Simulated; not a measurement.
The relaxed structure here is a generated cell of Sn: the first start was made by placing the elements on the sites of a structure type, and the end was not matched to a known phase here, so it may be hypothetical. Known forms of Sn include space group No. 141, 227.

One stationary structure of Sn. Space group R-3m (No. 166). The numbers are results of PBE (plane waves to 420 eV, PAW, scalar-relativistic), not measurements.

```cif
data_Sn
_chemical_formula_sum 'Sn1'
_space_group_name_H-M_alt 'P 1'
_space_group_IT_number 1
_cell_length_a 3.08771
_cell_length_b 3.08771
_cell_length_c 3.08771
_cell_angle_alpha 91.622
_cell_angle_beta 91.622
_cell_angle_gamma 91.622
loop_
_space_group_symop_operation_xyz
  'x, y, z'
loop_
_atom_site_label
_atom_site_type_symbol
_atom_site_fract_x
_atom_site_fract_y
_atom_site_fract_z
_atom_site_occupancy
Sn1 Sn 0.00000 0.00000 0.00000 1
```

| Quantity | Value |
|---|---|
| Volume per atom | 29.40 Å³ |
| Band gap | no gap (metallic) |
| Density of states at the Fermi level | about 0.62 states/eV/atom (0.05 eV Fermi–Dirac broadening, 15×15×15 k-mesh) |
| Shortest distances | Sn–Sn 3.09 Å |
| k-mesh | 15×15×15 |

Band energies at high-symmetry points (eV from the Fermi level; labels of this space group; no spin-orbit coupling), from −5 eV up to 2.6 eV:

```tsv
point	energies
Γ	–
L	-4.46
T	-0.95 0.02 0.02 0.54
P0	-1.27 0.02 0.02 0.76
P2	-1.27 0.02 0.02 0.76
F	-4.52 -2.26 -1.90
```

No spin polarisation in the result.

The run could not lose the symmetry of its start: the end is stationary, and may be a saddle point rather than a minimum.
